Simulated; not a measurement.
Relaxed YN (rock salt):

```
CELL_PARAMETERS angstrom
      0.00000     4.90583     4.90583
      2.45292     0.00000     2.45292
      2.45292     2.45292     0.00000
ATOMIC_POSITIONS crystal
  Y  0.00000 0.00000 0.00000
  Y  0.50000 0.00000 0.00000
  N  0.25000 0.50000 0.50000
  N  0.75000 0.50000 0.50000
```

A phonon eigenvector at L = (0.5, 0.0, 0.0) is frozen into this cell: atom i moves by Q times the vector below, so Q is the largest atomic displacement, in Å. The cell is held. It is one choice among 2 degenerate patterns. (q is in reciprocal vectors of the primitive cell; the cell shown is doubled to hold the pattern.)

```csv
atom,x,y,z
N3,-0.285,0.520,-0.805
N4,0.285,-0.520,0.805
```

Atoms not listed stay in place.

All values below come from PBE (plane waves to 420 eV, PAW, scalar-relativistic). k mesh 6×12×12 (Γ-centred), Fermi-Dirac smearing 0.05 eV. E stands for the smeared free energy. The relaxation of YN began in P3_121 and ended in this group. YN is run without spin polarisation. YN was relaxed with its symmetry unable to fall. ΔE is measured from the undisplaced structure.

```tsv
Q (Å)	ΔE (meV/cell)
-0.1000	69.3
-0.0833	48.1
-0.0667	30.7
-0.0500	17.3
-0.0333	withheld
-0.0167	1.9
0.0000	0.0
0.0167	1.9
0.0333	withheld
0.0500	17.3
0.0667	30.7
0.0833	48.1
0.1000	69.3
```

Fit an even polynomial form (powers 2, 4) to the given rows and predict ΔE at Q = -0.0333.

Least squares on the 11 given rows: ΔE = (6903)·Q² + (2844)·Q⁴, in meV/cell with Q in Å; root-mean-square residual 0.04 meV/cell. At -0.0333 the fit gives 7.7 meV/cell; the calculation gives 7.7 meV/cell, the same to the digits shown. The quadratic term alone would give 7.7 meV/cell.

(A displaced cell: forces are minus the slopes of the energy, force constants its curvatures, and phonons follow from these.)
